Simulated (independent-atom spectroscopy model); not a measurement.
X-ray reflectivity of Zr / Fe / Al₂O₃

Calculated: specular X-ray reflectivity by Parratt recursion with Névot-Croce roughness and Henke factors; no beam divergence or background; θ is the grazing angle of incidence, not 2θ. Photon energy 8047.8 eV; layers from the top.

| layer | density (g/cm³) | thickness (nm) | roughness of its top (nm) |
| --- | --- | --- | --- |
| Zr | 6.14 | 18.8 | 0.64 |
| Fe | 6.76 | 17.1 | 0.99 |
| Al₂O₃ | 3.95 | substrate | 0.89 |

(θ (°), log₁₀ R): (0.080, -0.01), (0.110, -0.02), (0.140, -0.02), (0.170, -0.03), (0.200, -0.04), (0.230, -0.05), (0.260, -0.06), (0.290, -0.09), (0.320, -0.14), (0.350, -0.45), (0.380, -1.03), (0.410, -1.04), (0.440, -1.34), (0.470, -1.41), (0.500, -2.05), (0.530, -1.92), (0.560, -1.77), (0.590, -2.11), (0.620, -2.29), (0.650, -2.19), (0.680, -2.47), (0.710, -2.95), (0.740, -2.59), (0.770, -2.51), (0.800, -2.81), (0.830, -3.05), (0.860, -2.90), (0.890, -3.01), (0.920, -3.45), (0.950, -3.37), (0.980, -3.13), (1.010, -3.25), (1.040, -3.60), (1.070, -3.62), (1.100, -3.51), (1.130, -3.71), (1.160, -4.03), (1.190, -3.85), (1.220, -3.73), (1.250, -3.90), (1.280, -4.21), (1.310, -4.16), (1.340, -4.10), (1.370, -4.29), (1.400, -4.52), (1.430, -4.38), (1.460, -4.32), (1.490, -4.50), (1.520, -4.75), (1.550, -4.70), (1.580, -4.67), (1.610, -4.83), (1.640, -5.01), (1.670, -4.93), (1.700, -4.90), (1.730, -5.06), (1.760, -5.27), (1.790, -5.25), (1.820, -5.23), (1.850, -5.36)

The reflectivity stays below one half from 0.35° on. Away from its ends the grid shows 12 minima deeper than 0.02 in log₁₀ R, and log₁₀ R is -5.4 at 1.85°.
